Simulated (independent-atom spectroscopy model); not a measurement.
Simulated survey. Each area is atoms × Dirac-Hartree-Slater cross section × dipole angular factor (unpolarised light) × TPP-2M mean free path, with flat transmission and tabulated elemental binding energies, so there are no chemical shifts. The TPP-2M gap parameter is set to 0, which shortens the paths if the solid is an insulator. At this photon energy non-dipole terms are ignored and TPP-2M is extrapolated. Listed are full shells bound by more than 14 eV, with kinetic energy above 150 eV and area above 1 % of the strongest (a doublet is listed only if both partners pass the cuts on binding and kinetic energy, and then whole if its stronger partner passes 1 %); Auger lines and the 2s levels of N, O and F are left out, and shallow levels are bands in real solids. Conditions: photon energy 9251.7 eV, 54.7° between source and analyser; density 3.805 g/cm³.

Question: Every element of the compound shows at least one peak. Which elements are present, and in what ratio?

| binding energy (eV) | relative intensity |
| --- | --- |
| 23.1 | 2.1 |
| 24.4 | 1.2 |
| 43.8 | 3.2 |
| 155.8 | 1.7 |
| 157.7 | 1.2 |
| 162.5 | 1.1 |
| 163.6 | 0.60 |
| 230.9 | 8.5 |
| 298.8 | 15.9 |
| 310.6 | 9.0 |
| 392.0 | 19.8 |
| 2080.0 | 88.5 |
| 2156.0 | 49.7 |
| 2373.0 | 93.6 |
| 2472.0 | 100.0 |

In this model the signal per atom, relative to the largest, is 1.00 for the peak at 2373.0, 0.712 for the peak at 2472.0.

Answer: Y₂S₃. Assignments: 23.1 Y 4p3/2, 24.4 Y 4p1/2, 43.8 Y 4s, 155.8 Y 3d5/2, 157.7 Y 3d3/2, 162.5 S 2p3/2, 163.6 S 2p1/2, 230.9 S 2s, 298.8 Y 3p3/2, 310.6 Y 3p1/2, 392.0 Y 3s, 2080.0 Y 2p3/2, 2156.0 Y 2p1/2, 2373.0 Y 2s, 2472.0 S 1s. Intensity over signal per atom gives Y 93.6/1.00 ≈ 94, S 100.0/0.712 ≈ 140, in the ratio 2 : 3.
